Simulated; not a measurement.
BRu:
Space group Pm-3m (No. 221); a = b = c = 2.6714 Å, α = β = γ = 90.00°

```
atom  site  symmetry       x       y       z
----  ----  --------  ------  ------  ------
Ru      1a      m-3m  0.0000  0.0000  0.0000
B       1b      m-3m  0.5000  0.5000  0.5000
```

Relaxed with PBEsol.

Task: Decompose the optical modes at the zone centre into irreducible representations, and say which are infrared and Raman allowed.

Result: Point group m-3m: Γ_opt = T1u. Infrared: T1u. Raman: none.

Task: Assign frequencies (DFPT, the unnamed program at the PBEsol level (PAW)).

Result: T1u 251 cm⁻¹.

A made-up cell: these elements were put on the sites of a structure type; neither database checked (COD, Materials Project) lists it. Its standing as an ambient phase is unchecked. The cell was relaxed with PBEsol under the symmetry of its start; of distortions, only those at the zone centre were tested. The run is not spin-polarised. As this level gives no gap, phonon frequencies hold no LO–TO term and depend on the k-mesh and smearing (Fermi–Dirac, 0.1 eV here).

Potentials: the earlier of the program's two PAW sets. The files were generated under PBE; for other functionals the program regenerates the frozen cores, and for LDA and PBEsol the local potential too.
